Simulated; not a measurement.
In DFT-PBEsol with PAW potentials, InGaSbAs in the orthorhombic phase (Pmm2; In on 1a, As on 1b, Ga on 1d, Sb on 1c) relaxes to a = 4.284 Å, b = 4.320 Å, c = 6.129 Å. In has 4 nearest neighbours from 2.64 Å (tetrahedral); As has 4 nearest neighbours from 2.52 Å (tetrahedral); Ga has 4 nearest neighbours from 2.52 Å (tetrahedral); Sb has 4 nearest neighbours from 2.63 Å (tetrahedral). Against the elements it lies at -0.14 eV/atom, with no fitted shifts.

Electronic character: no gap, with almost no states at the Fermi level (zero-gap or semimetallic).

An equation-of-state fit gives a bulk modulus of 527 kbar.

The start of the workflow was typed in or built on a structure type; neither database checked (COD, Materials Project) lists it. Whether it is the stable phase at ambient conditions was not checked. The cell was relaxed with PBEsol under the symmetry of its start; its stability against distortions is not shown here. The references are the lowest solids computed at this level, not always the standard phases. Scalar-relativistic: spin–orbit coupling is off unless named, which matters more the heavier the elements.

Potentials: the earlier of the program's two PAW sets. The files were generated under PBE; for other functionals the program regenerates the frozen cores, and for LDA and PBEsol the local potential too.
